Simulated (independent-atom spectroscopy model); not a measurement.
# Photoelectron survey of Sr₂MnGaO₅

Material: Sr₂MnGaO₅, density 5.075 g/cm³ (from a DFT-relaxed cell). Simulated without chemical shifts from Dirac-Slater cross sections, dipole angular factors and TPP-2M paths; analyser transmission is flat. The TPP-2M gap parameter is set to 0, which shortens the paths if the solid is an insulator. At this photon energy non-dipole terms are ignored and TPP-2M is extrapolated. Listed are full shells bound by more than 14 eV, with kinetic energy above 150 eV and area above 1 % of the strongest (a doublet is listed only if both partners pass the cuts on binding and kinetic energy, and then whole if its stronger partner passes 1 %); Auger lines and the 2s levels of N, O and F are left out, and shallow levels are bands in real solids.

Conditions: photon energy 5414.7 eV, 54.7° between source and analyser.

| binding energy (eV) | assignment | relative intensity |
| --- | --- | --- |
| 20.1 | Sr 4p3/2 | 2.3 |
| 21.6 | Sr 4p1/2 | 1.2 |
| 38.9 | Sr 4s | 2.5 |
| 47.2 | Mn 3p | 1.8 |
| 82.3 | Mn 3s | 2.3 |
| 100.0 | Ga 3p3/2 | 3.5 |
| 103.5 | Ga 3p1/2 | 1.9 |
| 134.2 | Sr 3d5/2 | 3.2 |
| 136.0 | Sr 3d3/2 | 2.3 |
| 159.5 | Ga 3s | 4.4 |
| 270.0 | Sr 3p3/2 | 18.7 |
| 280.3 | Sr 3p1/2 | 10.3 |
| 358.7 | Sr 3s | 16.3 |
| 532.0 | O 1s | 17.2 |
| 638.7 | Mn 2p3/2 | 8.6 |
| 649.9 | Mn 2p1/2 | 4.6 |
| 769.1 | Mn 2s | 14.2 |
| 1116.4 | Ga 2p3/2 | 23.2 |
| 1143.2 | Ga 2p1/2 | 12.5 |
| 1299.0 | Ga 2s | 23.7 |
| 1940.0 | Sr 2p3/2 | 100.0 |
| 2007.0 | Sr 2p1/2 | 54.0 |
| 2216.0 | Sr 2s | 64.0 |
